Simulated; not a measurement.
### Question
Each is relaxed and computed with DFT-PBE with PAW potentials. Which is the only one with a gap?
A) TiB2, fluorite
B) TaGe2, fluorite
C) TiSi2, fluorite
D) SrCl2, fluorite

### Answer
D, SrCl2, fluorite. SrCl2: gap 5.24 eV (indirect); TiB2: metal; TaGe2: metal; TiSi2: metal. Constructed cells (a structure type filled with these elements, in neither database checked): TiB2, fluorite; TaGe2, fluorite; TiSi2, fluorite. Not the usual ambient phase: TiB2, fluorite; TaGe2, fluorite; TiSi2, fluorite. Unstable at this level: TiB2, fluorite. All cells were relaxed under the symmetry of their starts (and spin orders); stability against distortions was not tested throughout. Rows with no word on spin ran without spin polarisation. Scalar-relativistic: spin–orbit coupling is off unless named, which matters more the heavier the elements.

Potentials: the later of the program's two PAW sets.
